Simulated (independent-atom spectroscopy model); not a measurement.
Model calculation of the angle-resolved photoelectron peak ratio of a uniform film on a substrate, with effective attenuation lengths from TPP-2M inelastic mean free paths (nominal band gaps) corrected for elastic scattering by the single-scattering albedo, Dirac-Hartree-Slater cross sections, magic-angle geometry in the dipole approximation. Angles are from the surface normal. Film LiF (2.59 g/cm³) on GaN (6.15 g/cm³), photon energy 1253.6 eV, peaks F 1s (film) and Ga 3p3/2 (substrate).

Attenuation lengths: 2.22 nm for the film peak in the film, 4.04 nm for the substrate peak in the film and 1.76 nm in the substrate.

Problem. The model is R = R∞·[1 − exp(−d/(L_f cos θ))]/exp(−d/(L_s cos θ)), with L_f and L_s the lengths of the film and substrate peaks in the film, and R∞ = 3.804 the ratio of the two bulk signals. How thick is the film?

```
emission angle (°)  film/substrate ratio
                 0                  17.1
                10                  17.5
                20                  19.1
                30                  22.2
                40                  28.5
                45                  34.0
                50                  42.6
                55                  57.5
```

Solution. d = 6.3 nm. At normal emission 1 − exp(−d/L_f) = 0.942 and exp(−d/L_s) = 0.210, which gives R ≈ 17.1.
